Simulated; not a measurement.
The figure of merit zT = S²σT/(κ_e + κ_L) asks for a large power factor and a small lattice thermal conductivity.

Si serves as the reference. n-type doping of 1e19 cm⁻³, T = 300 K, cubic crystals. Assumed for all rows: τ = 10 fs, κ_L = 5 times the amorphous limit, Lorenz number 2.0×10⁻⁸ WΩ/K².

Levels of theory: gap, Seebeck coefficient, power factor at 10 fs: PBEsol with spin–orbit coupling, rigid bands, constant relaxation time, 300 K; conductivity mass, dilute limit: PBEsol with spin–orbit coupling, conductivity mass at 300 K from full bands, harmonic mean over directions; summed sound speed, volume per atom: r²SCAN, elastic tensor and relaxed cell. Band-transport values of all rows: cell and atoms relaxed with PBEsol.

Runs started from generated or typed cells of the structure named: MgS (for some of its values); Si (for some of its values); MgSe (for some of its values). Not checked to be the ambient phase: CsH (rock salt). Spin–orbit coupling is left out unless named.

Working rules: power factor = value at 10 fs × τ/10 fs; σ = power factor/S²; κ = 5 × 0.5567 (v_l + 2v_t)/V^(2/3) + LσT, with LσT = 6.0×10⁻⁴ σ; zT = 0.03 × power factor/κ in these units.

```csv
crystal,E_g (eV),S (μV/K),power factor at 10 fs (μW/(cm·K²)),"conductivity mass, dilute limit (mₑ)",v_l + 2v_t (km/s),V (Å³/atom),power factor (μW/(cm·K²)),σ (S/cm),κ total (W/(m·K)),zT
AgI (zinc blende),0.97,−94,1.42,0.16,4.5,35.55,?,?,?,?
BaO (rock salt),1.80,−318,5.68,0.50,9.6,21.30,?,?,?,?
AgBr (rock salt),0.42,−109,1.73,–,5.5,24.20,1.730,145.6,1.917,0.027
NaI (rock salt),3.25,−141,2.08,0.26,6.2,33.71,?,?,?,?
MgS (rock salt),2.70,−261,5.40,0.35,17.0,17.61,5.400,79.27,7.038,0.023
"Si (diamond type), reference",0.45,−309,9.43,–,19.9,20.17,9.430,98.76,7.535,0.038
MgSe (rock salt),1.64,−241,5.52,0.29,12.2,20.48,5.520,95.04,4.594,0.036
CsH (rock salt),2.06,−313,6.05,0.46,5.1,32.48,6.050,61.75,1.432,0.13
```

### Question
Complete the blanks.

### Answer

- NaI: power factor: 2.08 × 10/10 = 2.080 μW/(cm·K²); σ = 10⁶ × 2.080/(−141)² = 104.6 S/cm; κ = 5 × 0.5567 × 6.2/33.71^(2/3) + 6.0×10⁻⁴ × 104.6 = 1.717 W/(m·K); zT = 0.03 × 2.080/1.717 = 0.036.
- AgI: power factor: 1.42 × 10/10 = 1.420 μW/(cm·K²); σ = 10⁶ × 1.420/(−94)² = 160.7 S/cm; κ = 5 × 0.5567 × 4.5/35.55^(2/3) + 6.0×10⁻⁴ × 160.7 = 1.255 W/(m·K); zT = 0.03 × 1.420/1.255 = 0.034.
- BaO: power factor: 5.68 × 10/10 = 5.680 μW/(cm·K²); σ = 10⁶ × 5.680/(−318)² = 56.17 S/cm; κ = 5 × 0.5567 × 9.6/21.30^(2/3) + 6.0×10⁻⁴ × 56.17 = 3.511 W/(m·K); zT = 0.03 × 5.680/3.511 = 0.049.

Ranking by zT, highest first: CsH (rock salt) (0.13 ± 0.023), BaO (0.049 ± 0.0088) ≈ Si (0.038 ± 0.0069) ≈ NaI (0.036 ± 0.0065) ≈ MgSe (0.036 ± 0.0065) ≈ AgI (0.034 ± 0.0059) ≈ AgBr (0.027 ± 0.0048) ≈ MgS (0.023 ± 0.0042). The ± follows from allowances picked for this note (Seebeck coefficient 5 %, power factor at 10 fs 15 %, summed sound speed 3 %, volume per atom 1 %, 10 % for the model), carried to first order and added in quadrature; ≈ joins neighbours closer than their two ± added in quadrature. At the edge of that rule, so that a last digit could turn the call: Si and BaO. On this figure 1 of 7 candidates do clearly better than the reference.

τ and κ_L are assumptions, so zT ranks band structures and softness and predicts no measured value: in stiff crystals such as Si such a κ_L supposes heavy alloying or nanostructuring, since their single crystals conduct many times more, while soft halides can conduct as little without either. Whether the doping can be reached is untested. Where several phases of a formula are at hand, those over 0.1 eV/atom above the lowest were not drawn (by r²SCAN where it compared them, else by the largest value; a layered or molecular lowest phase counts only with a dispersion term); other phases could lie lower still. The rows are a sample and no shortlist: familiar crystals first, some related and some not, whatever their agreement with measurement; tables with many equal figures were not kept. Limits of the draw: cubic crystals, gap of 0.15 to 3.5 eV, |S| over 40 μV/K, heavy elements only with spin–orbit coupling; no unfamiliar magnets, and cubic perovskites only if shown or known to be stable. As a rule kept out of such tables: 4f compounds, open-shell compounds run without a Hubbard term, cells found unstable in the tests at hand, cells close to a higher symmetry, and runs set to a pressure or over 12 % in volume from the crystal's fullest run. A dash marks a value that is not given here.
